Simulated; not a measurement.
Input:

Starting cell, CsSnBr3 (cubic perovskite):

```yaml
crystal:
  lattice:
    - [5.76451, 0.00000, 0.00000]
    - [0.00000, 5.76451, 0.00000]
    - [0.00000, 0.00000, 5.76451]
  atoms:
    - { symbol: Cs, position: [0.00000, 0.00000, 0.00000] }
    - { symbol: Sn, position: [0.50000, 0.50000, 0.50000] }
    - { symbol: Br, position: [0.00000, 0.50000, 0.50000] }
    - { symbol: Br, position: [0.50000, 0.50000, 0.00000] }
    - { symbol: Br, position: [0.50000, 0.00000, 0.50000] }
```

In each cell atom 5 (Br, nearest neighbour Sn at 2.882 Å; its periodic images, 5.8 Å or more away, move with it) moves by s·(0.000, 1.000, 0.000) (towards the nearest neighbour), the rest being held.

Calculation: PBEsol (plane waves to 420 eV, PAW, scalar-relativistic). k mesh 5×5×5 (Γ-centred), Fermi-Dirac smearing 0.05 eV. E stands for the smeared free energy. On this mesh the relaxed cell isn't quite at rest: it carries a pressure of -0.1 GPa (compression positive) at the zero of the scan. CsSnBr3 was placed on the cubic-perovskite prototype, the structure it takes at and above about room temperature; on cooling it distorts to lower symmetry. CsSnBr3 was relaxed with its symmetry unable to fall. The zero of ΔE is the undisplaced structure.

The scan covers s from -0.860 to 0.860 Å in 11 points.

Q: Is the energy the same for equal positive and negative displacements?

A: Even: the same for both signs. With its periodic images moving along, the atom's site symmetry in this cell is 4/mmm.

Q: What force acts on the atom along the line at s = -0.860 Å?

A: 15.3 eV/Å.

Q: What is the energy change at s = 0.860 Å?

A: 3267 meV/cell.

(A displaced cell: forces are minus the slopes of the energy, force constants its curvatures, and phonons follow from these.)
